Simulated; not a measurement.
The following input was run with an electronic-structure code.

```yaml
crystal:
  lattice:
    - [3.336, 0.0, 0.0]
    - [0.0, 3.336, 0.0]
    - [0.0, 0.0, 3.336]
  atoms:
    - { symbol: Zr, position: [0.5, 0.5, 0.5] }
    - { symbol: Zn, position: [0.0, 0.0269784173, 0.0] }
basis:
  ecutwfc: 420
kpoints:
  mp_grid: { grid: [12, 12, 12] }
hamiltonian:
  xc: pbe
scf:
  occupations: { method: gaussian, width: 0.1 }
output:
  forces: true
  stress: true
  eigenvalues: true
```

Launched with
```bash
dft run input.yaml --threads 1 --pin off --max-ram 1331MiB --backend cpu --events-out ev --progress --plain --runs-dir out
```

Level of theory: DFT PBE, scalar-relativistic, plane waves, PAW.

Abridged output (iterations and final results):

```
SCF iter   1: F=—  HF=-7503.426435 eV  |F-HF|=—  |Δ(HF+E_count)|=         —  Δρ=1.72e-3  dr2=7.38e-4  ethr=1.77e-3  ⟨swp⟩=5.1  Hψ=14443  notcnv=0
SCF iter   2: F=—  HF=-7503.425696 eV  |F-HF|=—  |Δ(HF+E_count)|=   7.38e-4  Δρ=1.04e-3  dr2=2.35e-4  ethr=3.08e-6  ⟨swp⟩=2.1  Hψ=6778  notcnv=0
SCF iter   3: F=—  HF=-7503.425695 eV  |F-HF|=—  |Δ(HF+E_count)|=   1.34e-6  Δρ=7.69e-4  dr2=1.10e-4  ethr=9.79e-7  ⟨swp⟩=2.0  Hψ=4694  notcnv=0
SCF iter   4: F=—  HF=-7503.425678 eV  |F-HF|=—  |Δ(HF+E_count)|=   1.65e-5  Δρ=1.58e-4  dr2=2.83e-6  ethr=4.58e-7  ⟨swp⟩=2.0  Hψ=4514  notcnv=0
SCF iter   5: F=—  HF=-7503.425675 eV  |F-HF|=—  |Δ(HF+E_count)|=   3.53e-6  Δρ=2.88e-5  dr2=1.07e-7  ethr=1.18e-8  ⟨swp⟩=2.4  Hψ=5504  notcnv=0
SCF iter   6: F=-7503.425675 eV  HF=-7503.425675 eV  |F-HF|=1.39e-8  |Δ(HF+E_count)|=   4.88e-8  Δρ=5.79e-6  dr2=1.57e-8  ethr=4.17e-10  ⟨swp⟩=4.0  Hψ=10624  notcnv=0
SCF 1 converged in 6 iterations: F = -7503.425675 eV  dr2 = 1.57e-8
SCF converged after 6 iterations
Free energy (F): -7503.425675 eV
Harris-Foulkes:  -7503.425675 eV  (|F-HF|=1.39e-8)
Internal energy: -7503.424478 eV  (E = F + TS)
E sigma→0 (E₀):  -7503.425076 eV
Entropy (-TS):   -0.001197 eV (-0.599 meV/atom)
Fermi energy:    13.201542 eV
--- Per-component energies (eV) ---
  E_band       = -28.305896
  E_kinetic    = 464.214178
  E_local      = -2167.670823  (includes V_loc(G=0)·N_el)
  E_nonlocal   = 687.648387
  E_hartree    = 849.722447
  E_xc         = -300.290738
  E_vxc        = -244.709134  (∫ρ·V_xc dr)
  E_paw        = -4775.964081  (= ΣΔE_a)
  E_vpaw       = -467.230724  (= ΣTr[D̂ρ^β])
  E_aug_tail   = -0.000318  (compensation charges beyond the density's cutoff)
  E_ewald      = -2261.083529
  E_smearing   = -0.001197  (= −TS)
--- Forces (eV/Å), atoms counted from 1 ---
  atom   1  Zr     0.00000000     0.37483551     0.00000000
  atom   2  Zn     0.00000000    -0.37478281     0.00000000
--- Stress (GPa, compression-positive) ---
        0.517442       0.000000       0.000000
        0.000000       0.364738       0.000000
        0.000000       0.000000       0.517442
  P = ⅓ Tr σ = 0.4665 GPa (4.665 kbar)
--- Band table (eV; the first three rows and the last of 196) ---
  k-point 0: bands = ["-35.7318", "-13.5983", "-13.5970", "-13.5970", "5.3198", "5.9110", "5.9170", "6.2491", "6.2539", "6.2539", "12.2693", "12.2921", "16.6047", "16.6047", "16.6160", "18.6670"]
  k-point 1: bands = ["-35.7298", "-13.6235", "-13.5961", "-13.5948", "5.4375", "5.9237", "5.9351", "6.2458", "6.2507", "6.2566", "12.2868", "12.3083", "16.2041", "16.2097", "16.6143", "18.2298"]
  k-point 2: bands = ["-35.7243", "-13.6953", "-13.5901", "-13.5888", "5.7725", "5.9482", "6.0049", "6.2377", "6.2422", "6.2634", "12.2597", "12.3417", "15.4869", "15.5039", "16.6260", "17.4623"]
  k-point 195: bands = ["-35.6444", "-13.8768", "-13.8760", "-13.8760", "6.1010", "6.1026", "6.1026", "6.4669", "6.4674", "10.4722", "10.4940", "10.4940", "13.5809", "18.0536", "18.0557", "18.9361"]
```

The run converged.

The PBE single point behind this (2 atoms in its input) took 8.7 s on one thread (processor not recorded). The program was a development build.
